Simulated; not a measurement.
A starting guess for LaAlHO₂:

```xyz
5
Lattice="3.9190 0.0000 0.0000 0.0000 3.9190 0.0000 0.0000 0.0000 3.6597" Properties=species:S:1:pos:R:3 pbc="T T T"
La     1.9595     1.9595     1.8298
Al     0.0000     0.0000     0.0000
O      1.9595     0.0000     0.0000
O      0.0000     1.9595     0.0000
H      0.0000     0.0000     1.8298
```

What pressure does plane-wave PAW r²SCAN find here?

-3.4 GPa.

Cell and atoms are relaxed under the start's symmetry. What changes?

The volume shrinks by 1.2 % and the energy changes by -18 meV/atom; space group P4/mmm. Structure at the end of this first relaxation, on a coarse k-mesh:
```xyz
5
Lattice="3.7725 0.0000 0.0000 0.0000 3.7725 0.0000 0.0000 0.0000 3.9021" Properties=species:S:1:pos:R:3 pbc="T T T"
La     1.8862     1.8862     1.9511
Al     0.0000     0.0000     0.0000
O      1.8862     0.0000     0.0000
O      0.0000     1.8862     0.0000
H      0.0000     0.0000     1.9511
```

The start of the workflow was typed in or built on a structure type; neither database checked (COD, Materials Project) lists it. Its standing as an ambient phase is unchecked. The r²SCAN relaxation kept the symmetry of its start; whether a distortion lowers the energy is not shown. Spin–orbit coupling is left out wherever it is not named.

Potentials: the earlier of the program's two PAW sets. The files were generated under PBE; for other functionals the program regenerates the frozen cores, and for LDA and PBEsol the local potential too.
